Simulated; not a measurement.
NiO: from a starting cell to a relaxed one

The start is a generated cell, NiO built in the litharge structure type. Cell shape, volume and atoms are optimised at zero target pressure with r2SCAN (plane waves to 500 eV, PAW, scalar-relativistic). The first steps use a coarse 7×7×6 k-mesh.

Starting cell:
```yaml
crystal:
  lattice:
    - [3.19593, 0.00000, 0.00000]
    - [0.00000, 3.19593, 0.00000]
    - [0.00000, 0.00000, 4.02714]
  atoms:
    - { symbol: Ni, position: [0.50000, 0.00000, 0.23680] }
    - { symbol: Ni, position: [0.00000, 0.50000, 0.76320] }
    - { symbol: O, position: [0.00000, 0.00000, 0.00000] }
    - { symbol: O, position: [0.50000, 0.50000, 0.00000] }
```
Spin-polarised start, with parallel moments on Ni.

**Question.** How large is the pressure on the unrelaxed cell, and of which sign?

**Answer.** +27 GPa (positive: the cell is compressed).

**Question.** Which atoms feel the largest initial force, and how large is it?

**Answer.** About 1.1 eV/Å, on Ni1, Ni2 (atoms numbered as listed).

**Question.** How much energy is released per atom?

**Answer.** 0.64 eV/atom.

**Question.** How does the volume change?

**Answer.** +2.0 %, from 10.28 to 10.48 Å³/atom.

**Question.** How do the shortest distances between atoms change?

**Answer.** The closest pairs of elements (up to four, under 3.6 Å), start → end: Ni–O 1.86 → 1.92 Å; O–O 2.26 → 2.67 Å; Ni–Ni 2.96 → 2.74 Å.

**Question.** Give the final cell and atomic positions.

**Answer.** 
Space group P4/nmm, origin choice 1 (No. 129); a = b = 3.778 Å, c = 2.938 Å, α = β = γ = 90.00°

```
atom  site  symmetry       x       y       z
----  ----  --------  ------  ------  ------
Ni      2c       4mm  0.5000  0.0000  0.1073
O       2a      -4m2  0.0000  0.0000  0.0000
```

The space group stays P4/nmm (No. 129) (the run could not lower it), with 4 atoms in the primitive magnetic cell. Final values are on a 12×12×16 k-mesh of the relaxed cell. Spin state reached: ferromagnetic (net 0.48 μB/atom), from parallel starting moments; other spin orders were not run from this start. r2SCAN tends to overstate moments in metals. Real NiO is an antiferromagnetic insulator. No Hubbard U is applied. A magnetic insulating state can be missed without it.

The run could not lose the symmetry of its start, so the end can be a saddle point.

The relaxed structure here is a generated cell of NiO: the first start was made by placing the elements on the sites of a structure type, and the end was not matched to a known phase here, so it may be hypothetical. Known forms of NiO include space group No. 225.
